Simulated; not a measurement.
# Which arrangement of a defect in cubic perovskite BaZrO3 is lowest?

Calculated with an electronic-structure code (density functional theory, PAW, plane waves); no spin–orbit coupling unless a column names it. Supercell Ba7Zr8O23, charge 0, a = 8.362 Å, b = 8.362 Å, c = 8.362 Å, α = 90.00°, β = 90.00°, γ = 90.00°, the single k point (¼, ¼, ¼) without its symmetry partners. All starts hold the same atoms, so total energies compare directly. Each was relaxed with PBEsol in a fixed cell; other functionals are single points on PBEsol atoms.

Starts (places in fractions of the cell):
- start 1: a Ba vacancy and an O vacancy, 5.12 Å apart on the ideal sites at (0.500, 0.500, 0.500; 0.250, 0.250, 0.000)
- start 2: a Ba vacancy and an O vacancy, 2.96 Å apart on the ideal sites at (0.500, 0.500, 0.500; 0.250, 0.250, 0.500)

Question: Which start is likely to end lowest, and by about how much?

Answer: PBEsol: start 1, by 0.17 eV over the next; r²SCAN: start 1, by 0.21 eV over the next; HSE06: start 1, by 0.21 eV over the next.

```
  start  PBEsol energy above the lowest (eV)  r²SCAN energy above the lowest (eV)  HSE06 energy above the lowest (eV)  moment (μB; PBEsol, HSE06)    nearest atoms at the end (Å)
start 1                                 0.00                                 0.00                                0.00                 0 (no spin)  O 3.04, O 3.06, O 3.06, O 3.06
start 2                                 0.17                                 0.21                                0.21                 0 (no spin)  O 3.01, O 3.02, O 3.06, O 3.07
```

The functionals agree on the lowest. By HSE06 the Boltzmann weight of the second against the lowest is about 0.09 at 1000 K, before site counts and vibrations.

Nearest atoms count from the first placed atom, else from the first vacant site. Each end is a point of small forces, not tested as a minimum, and a lower structure may exist that no start reached. The ideal cubic host may itself distort, and open points of one kind can be equal by symmetry.

Wall times with 38 atoms in the input: PBEsol relaxation (2 runs), 5.9 to 16 s each on one NVIDIA H100 GPU, with 4 threads; HSE06 single point (2 runs), 12 to 18 s each on one NVIDIA H100 GPU, with 4 threads; r2SCAN single point (2 runs), 24 to 26 s each on 4 threads. They ran on 4 threads of AMD EPYC 7R13, plus one NVIDIA H100 GPU for 4 of the runs. Launch command of the longest: `dft run in.yaml --threads 4 --pin off --max-ram 42750MiB --runs-dir r --events-out ev --progress --plain`. Each time covers all that its run computed. The machines were shared, and the program was a development build.
